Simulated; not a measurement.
**Data sheet: YIn (DFT)**

YIn (CsCl type, Pm-3m), a = b = c = 3.7679 Å, α = β = γ = 90.00°.

Space group Pm-3m (No. 221), CsCl type; conventional cell a = 3.768 Å, b = 3.768 Å, c = 3.768 Å, α = 90.00°, β = 90.00°, γ = 90.00°.

Method: PBE (plane waves, PAW). Structure relaxed to zero pressure with the same functional. Other levels are named where they apply.

**Cell and energy**

- Volume per atom = 26.75 Å³
- Density = 6.32 g/cm³
- Formation energy from the elements (no fitted shifts) = -0.51 eV/atom

**Electronic structure**

- Electronic character: metallic (no gap)
- Density of states at the Fermi level: 0.51 states/eV per atom (mean over ±0.08 eV)
- Gap with spin–orbit coupling: none (metallic)

**Mechanics**

* **Bulk modulus (Birch–Murnaghan fit)**: 567 kbar
* **Pressure derivative B′**: 4.1
* **Elastic constants (relaxed ions, GPa)**: C11 = 64.6, C12 = 52.8, C44 = 43.3
* **Mechanical stability**: stable (all eigenvalues of C positive)
* **Hill bulk and shear moduli**: 56.7 and 20.3 GPa
* **Young's modulus**: 54.5 GPa
* **Poisson's ratio**: 0.34
* **Debye temperature from the elastic constants**: 200 K

**Phonons**

- Highest zone-centre frequency = 126 cm^-1
- Zone-centre stability = no imaginary mode at Γ
- Dynamical stability on the path = stable (no imaginary branch)
- Zero-point energy = 19.0 meV/atom
- Vibrational entropy at 300 K = 45.3 J/(K·mol of atoms)

**Charges**

* **Bader charges**: Y +1.26, In -1.26 e

The workflow started from a Materials Project entry (that database holds measured and hypothetical structures alike); the Crystallography Open Database files this formula in space group No. 221, but the cells were not matched. Whether it is the stable phase at ambient conditions was not checked. The cell was relaxed with PBE under the symmetry of its start. No spin polarisation was allowed. As this level gives no gap, shear constants depend on the k-mesh and smearing (Fermi–Dirac, 0.1 eV here). As this level gives no gap, phonon frequencies hold no LO–TO term and depend on the k-mesh and smearing (Fermi–Dirac, 0.1 eV here). The references are the lowest solids computed at this level, not always the standard phases. Scalar-relativistic: spin–orbit coupling is off unless named, which matters more the heavier the elements.

Potentials: the later of the program's two PAW sets.
